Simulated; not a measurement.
BaCdSbF: rattling a relaxed structure

The structure comes from a proposed guess, relaxed at this level; another structure or a mixture of phases may lie lower.

Theory: DFT PBE, scalar-relativistic, plane waves, PAW. Settings: cutoff 420 eV, Γ-centred mesh 8×8×4 on the computed 8-atom cell, Gaussian smearing of 0.01 eV; no spin polarisation.

The cell below (8 atoms, space group P4/nmm (No. 129)) is relaxed within its symmetry.

```xyz
8
Lattice="4.6368 0.0000 0.0000 0.0000 4.6368 0.0000 0.0000 0.0000 9.9054" Properties=species:S:1:pos:R:3 pbc="T T T"
Ba    0.0000    2.3184    8.5119
Ba    2.3184    0.0000    1.3935
Cd    2.3184    2.3184    4.9527
Cd    0.0000    0.0000    4.9527
Sb    0.0000    2.3184    3.1128
Sb    2.3184    0.0000    6.7926
F     2.3184    2.3184    0.0000
F     0.0000    0.0000    0.0000
```

For the test it was strained at random (σ = 1.5 % a component), the atoms were moved at random (σ = 0.15 Å), and all was relaxed again on a coarse 4×4×2 mesh (in the run’s order of axes) with 0.10 eV smearing, with no symmetry imposed.

These runs have no spin–orbit coupling, which can matter for Sb.

Question: What happens?

Answer: It returns, within 1 meV/atom of the unmoved cell on that mesh and with the same symmetry when read at 0.1 Å (P-1 at 0.01 Å, so small strains and shifts remain). No instability shows in this cell; modes of other wave vectors, which need another repeat, aren't tested.

Wall-clock times with 8 atoms in the input, where recorded: PBE single point, 9.2 s; PBE cell relaxation (2 runs), 2.3 to 3.9 min each. They ran on one thread of Intel Xeon Platinum 8488C (Sapphire Rapids). Launch command: `dft run input.yaml --threads 1 --pin off --max-ram 2560MiB --backend cpu --events-out ev --progress --plain --runs-dir out`. This isn't a like-for-like benchmark. The hosts were shared, so the times are rough. The program was a development build.
